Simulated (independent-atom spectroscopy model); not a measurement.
# Microprobe k-ratios of Ag₈S

Material: Ag₈S, density 9.049 g/cm³ (from a cell in the Crystallography Open Database). k-ratios are calculated against notional pure-element standards by Monte Carlo with 8000 tracks; absorption is included, secondary fluorescence is not, and H to Be give no line.

Beam 15 keV at normal incidence, take-off angle 52.5°.

```
 line  mass share (%)  k-ratio  k / mass fraction  escaping fraction  mean depth (nm)
Ag Lα            96.4    0.948               0.98               0.90              180
 S Kα             3.6   0.0384               1.07               0.82              190
```

Run: 0.45 s of CPU time on 1 thread of Intel(R) Xeon(R) Processor @ 2.60GHz (shared host), peak memory 0.87 GiB. The time includes the standards where they had not yet been cached.
